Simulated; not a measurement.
**What DFT gives for Pd₂PbC₂**

```xyz
15
Lattice="8.4467 0.0000 0.0000 -4.2234 7.3151 0.0000 0.0000 0.0000 3.7290" Properties=species:S:1:pos:R:3 pbc="T T T"
Pb    2.1117    3.6575    1.8645
Pb   -2.1117    3.6575    1.8645
Pb    4.2234    0.0000    1.8645
C     4.2234    6.0101    0.0000
C    -3.0932    6.6626    0.0000
C     1.1302    0.6525    0.0000
C     0.0000    1.3050    0.0000
C     7.3166    0.6525    0.0000
C     3.0932    6.6626    0.0000
Pd    4.2234    4.3264    0.0000
Pd   -1.6351    5.8208    0.0000
Pd    2.5882    1.4943    0.0000
Pd    0.0000    2.9886    0.0000
Pd    5.8585    1.4943    0.0000
Pd    1.6351    5.8208    0.0000
```

The numbers come from plane-wave PAW DFT: r2SCAN, no spin polarisation, 500 eV, 5×5×9 Γ-centred k points, gaussian occupations (width 0.0666 eV). Nothing was relaxed.

(1) Is the cell too large or too small?

(2) Where is the largest force?

(3) Is it stable against the elements?

(4) What happens at the Fermi level?

Origin: a known structure type with other elements, at an estimated volume, so it need not be a known compound. Caveats: atoms or cell far from equilibrium.

Results:

(1) The pressure is 32.5 GPa (compression positive), so with the atoms held at these fractions the cell would first expand; the forces are large, so a full relaxation may end otherwise. The principal stresses 4.9, 46.3, 46.3 GPa differ, so its shape would change too.

(2) The largest is on Pd13 (and as large on other atoms): 9.13 eV/Å, components (0.00, 9.13, 0.00). It makes 180° with the line to a nearest neighbour, C7 at 1.68 Å, pointing away from it.

(3) 0.94 eV an atom against the elements' usual phases (free molecules for gases, crystals otherwise, with no correction for O₂ or N₂), so at this geometry it isn't bound against them. Relaxing would lower it.

(4) It is a metal, with about 4.1 states/eV a cell as the mean within 0.25 eV of the Fermi level, mostly Pb p (34 %), Pd d (26 %) and C p (21 %).

Time and hardware: the run behind this (15 atoms in its input) took 3.6 min of wall time on one thread of Intel Xeon Platinum 8375C (Ice Lake). Launch command: `dft run input.yaml --threads 1 --pin off --max-ram 2560MiB --backend cpu --events-out ev --progress --plain --runs-dir out`. The host was shared, so the time is rough. The program was a development build.
